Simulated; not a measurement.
# Is this SiW7 stable against decomposition?

The calculation used DFT PBE, scalar-relativistic, plane waves, PAW. All cells share a 420 eV cutoff and Γ-centred k meshes spaced about 0.3 Å⁻¹ or finer (0.25 for metals, 2π included). No spin polarisation.

Energies over the elements count from the elements' standard structures at the same level, with no fitted energy shifts.

Temperature and zero-point effects are left out. These runs have no spin–orbit coupling, which can matter for W.

The competitors are the elements and 5 reference phases of this chemical system (from databases or known types: Si2W, Si2W3, Si3W5, SiW, SiW3), relaxed at the same level; other known phases may be missing.

The candidate was reached from: a cell proposed by chemical analogy.

```cif
data_structure
_symmetry_space_group_name_H-M 'P4/mmm'
_symmetry_Int_Tables_number 123
_cell_length_a 3.1953
_cell_length_b 3.1953
_cell_length_c 12.2834
_cell_angle_alpha 90.000
_cell_angle_beta 90.000
_cell_angle_gamma 90.000
_cell_volume 125.41
loop_
_atom_site_label
_atom_site_type_symbol
_atom_site_symmetry_multiplicity
_atom_site_Wyckoff_symbol
_atom_site_fract_x
_atom_site_fract_y
_atom_site_fract_z
_atom_site_occupancy
Si1 Si 1 a 0.00000 0.00000 0.00000 1
W1 W 2 g 0.00000 0.00000 0.24226 1
W2 W 2 h 0.50000 0.50000 0.37171 1
W3 W 2 h 0.50000 0.50000 0.88352 1
W4 W 1 b 0.00000 0.00000 0.50000 1
```

The lowest competing mixture at this composition:

```csv
phase,space group,source,share of atoms,ΔE_f (eV/atom)
W,-,element,0.8125,0.000
Si2W,I4/mmm (No. 139),Materials Project,0.1875,-0.339
```

Q: What are the hull's energy here, the candidate's formation energy and its margin?

A: The hull lies at -0.064 eV/atom, the weighted sum of the last column. The candidate has 0.052 eV/atom, which is 116 meV/atom above it. The candidate matches no cell in the subsets of the Crystallography Open Database and the Materials Project at hand. It is metastable at best. Phonons aren't part of this comparison.
